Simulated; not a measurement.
TiPbO$_{3}$ (cubic perovskite)

```
CELL_PARAMETERS angstrom
      7.93308     0.00000     0.00000
      3.96654     3.96654     0.00000
      0.00000     0.00000     3.96654
ATOMIC_POSITIONS crystal
  Pb 0.00000 0.00000 0.00000
  Pb 0.50000 0.00000 0.00000
  Ti 0.00000 0.50000 0.50000
  Ti 0.50000 0.50000 0.50000
  O  0.75000 0.50000 0.50000
  O  0.25000 0.50000 0.50000
  O  0.00000 0.50000 0.00000
  O  0.50000 0.50000 0.00000
  O  0.25000 0.00000 0.50000
  O  0.75000 0.00000 0.50000
```

A phonon eigenvector at M = (0.5, 0.5, 0.0) is frozen into this cell: atom i moves by Q times the vector below, so Q is the largest atomic displacement, in Å. The cell is held. (q is in reciprocal vectors of the primitive cell; the cell shown is doubled to hold the pattern.)

| atom | x | y | z |
|---|---|---|---|
| O5 | 1.000 | 0.000 | 0.000 |
| O6 | -1.000 | 0.000 | 0.000 |
| O9 | 0.000 | -1.000 | 0.000 |
| O10 | 0.000 | 1.000 | 0.000 |

Atoms not listed stay in place.

Level of theory: PBE (plane waves to 420 eV, PAW, scalar-relativistic). k mesh 8×8×8 (Γ-centred), Fermi-Dirac smearing 0.05 eV. The energy includes the smearing's −TS. Spin-orbit coupling is left out, though Pb is heavy. The PAW data are the program's earlier set. This is a high-temperature form of TiPbO3. TiPbO3 is run without spin polarisation. TiPbO3 was relaxed with its symmetry unable to fall. The zero of ΔE is the undisplaced structure.

The scan covers Q from -0.100 to 0.100 Å in 13 points.

Problem. Which space group does the distorted structure have?

Solution. P4/mbm (No. 127), lowered from Pm-3m.

Problem. Is this a single well or a double well?

Solution. A single well with its minimum at or next to zero displacement.

Problem. What is the energy change at Q = 0.100 Å?

Solution. 235.3 meV/cell.

Problem. What harmonic wavenumber does the curvature at Q = 0 give?

Solution. 426 cm⁻¹.

(For displaced atoms, the force is minus the slope of the energy, and its curvature is a force constant, which sets phonon frequencies.)
